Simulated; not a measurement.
Zn:
```yaml
crystal:
  lattice:
    - [2.32250, 1.31967, 0.00000]
    - [-2.32250, 1.31967, 0.00000]
    - [-1.68115, 0.00000, 6.86893]
  atoms:
    - { symbol: Zn, position: [0.00000, 0.00000, 0.00000] }
    - { symbol: Zn, position: [0.22606, 0.77394, 0.66556] }
    - { symbol: Zn, position: [0.77394, 0.22606, 0.33444] }
```

Relaxed with r²SCAN+D4. Special points in fractions of this cell's reciprocal vectors: Γ (0.000, 0.000, 0.000); C (0.336, 0.336, 0.000); C2 (-0.336, 0.664, 0.000); Y2 (-0.500, 0.500, 0.000); M2 (-0.500, 0.500, 0.500); D (-0.322, 0.678, 0.500); D2 (0.322, 0.322, 0.500); A (0.000, 0.000, 0.500); L2 (0.000, 0.500, 0.500); V2 (0.000, 0.500, 0.000).

List the band energies nearest the Fermi level at these points for r²SCAN+D4 (plane waves, PAW).

In eV from the Fermi level; about four levels below and three above (degenerate sets whole), none deeper than 8.9 eV; points with the same levels are listed once.

```json
[
 {"k": "Γ", "below": "-7.61 -7.61 -7.57 -7.31 -7.29", "above": "3.10 3.16 17.89"},
 {"k": "C", "below": "-7.55 -7.55 -0.33 -0.27 -0.21", "above": "0.32 1.00 3.35"},
 {"k": "Y2", "below": "-3.24 -3.05 -2.53 -0.76", "above": "2.40 4.28 4.89"},
 {"k": "M2", "below": "-7.40 -7.40 -3.70 -2.90 -2.00", "above": "0.56 0.82 1.85"},
 {"k": "D", "below": "-0.35 -0.32 -0.20 -0.11", "above": "1.91 2.92 3.93"},
 {"k": "A", "below": "-7.55 -7.51 -3.92 -2.10", "above": "10.55 10.63 17.63"},
 {"k": "L2", "below": "-3.17 -2.88 -2.41 -0.23", "above": "2.33 3.99 5.67"},
 {"k": "V2", "below": "-7.38 -7.38 -3.50 -2.73 -2.10", "above": "0.57 1.41 2.43"}
]
```

Space group C2/m. The first step of the workflow began from a Materials Project structure, measured or hypothetical; the Crystallography Open Database copy checked does not list it. It is not the phase usual at ambient conditions (space group No. 194). The cell lies within 0.15 Å of space group R-3m, so the lower symmetry may be a remainder of the relaxation. The cell was relaxed with r²SCAN+D4 under the symmetry of its start; its stability against distortions is not shown here. The pairwise dispersion correction was not fitted to metals.

Potentials: the later of the program's two PAW sets.
